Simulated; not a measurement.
SrTiO$_{2}$F:
```yaml
crystal:
  lattice:
    - [3.94404, 0.00000, 0.00000]
    - [0.00000, 3.94404, 0.00000]
    - [0.00000, 0.00000, 3.97456]
  atoms:
    - { symbol: Sr, position: [0.00000, 0.00000, 0.00000] }
    - { symbol: Ti, position: [0.50000, 0.50000, 0.50000] }
    - { symbol: O, position: [0.50000, 0.00000, 0.50000] }
    - { symbol: O, position: [0.00000, 0.50000, 0.50000] }
    - { symbol: F, position: [0.50000, 0.50000, 0.00000] }
```
The run is spin-polarised; directions of the spins, atom by atom: 0 ↑ 0 0 0.

Relaxed with PBEsol. Special points in fractions of this cell's reciprocal vectors: Γ (0.000, 0.000, 0.000); X (0.000, 0.500, 0.000); M (0.500, 0.500, 0.000); Z (0.000, 0.000, 0.500); R (0.000, 0.500, 0.500); A (0.500, 0.500, 0.500).

Problem. List the band energies nearest the Fermi level at these points for PBEsol (plane waves, PAW).

Solution. In eV from the Fermi level; about four levels below and three above (degenerate sets whole), none deeper than 8.9 eV; points with the same levels are listed once.

```
k                            below           above
---  -----------------------------  --------------
Γ ↑  -3.78 -3.78 -0.96 -0.96 -0.70  0.27 1.07 1.59
X ↑        -5.47 -5.25 -4.71 -0.71  1.02 1.25 1.36
M ↑        -7.00 -6.20 -6.20 -3.34  1.05 1.05 1.31
Z ↑        -5.47 -3.91 -3.91 -0.43  0.18 0.18 2.03
R ↑        -5.35 -5.13 -4.87 -4.85  0.11 1.28 1.30
A ↑        -6.91 -5.04 -5.04 -3.25  1.45 1.45 1.84
Γ ↓  -3.78 -3.78 -0.61 -0.61 -0.52  0.33 1.08 1.67
X ↓        -5.45 -5.25 -4.69 -0.33  1.36 1.43 1.52
M ↓        -6.95 -6.14 -6.14 -3.35  1.39 1.39 1.44
Z ↓        -5.47 -3.91 -3.91 -0.23  0.55 0.55 2.20
R ↓        -5.32 -5.12 -4.85 -4.85  0.46 1.46 1.66
A ↓        -6.89 -5.01 -5.01 -3.26  1.82 1.82 1.88
```

Space group P4/mmm. The start of the workflow was typed in or built on a structure type; neither database checked (COD, Materials Project) lists it. Whether it is the stable phase at ambient conditions was not checked. The PBEsol relaxation kept the symmetry of its start; whether a distortion lowers the energy is not shown. Spin order of the final state: ferromagnetic, with a small moment of 0.34 μB per cell, not a proven ground state. A run on a coarser k-mesh (8×8×8 instead of 10×10×10) in nearly the same cell lost its starting moment and ended slightly lower in energy, so the spin splitting of the levels may belong to a higher state. The cell computed holds one magnetic atom, so no antiferromagnetic order was within reach. No Hubbard U is applied. The compound may be a true metal, but semilocal functionals without U, or a wrong spin order, can also close a gap. Scalar-relativistic: spin–orbit coupling is off unless named, which matters more the heavier the elements.

Potentials: the earlier of the program's two PAW sets. The files were generated under PBE; for other functionals the program regenerates the frozen cores, and for LDA and PBEsol the local potential too.
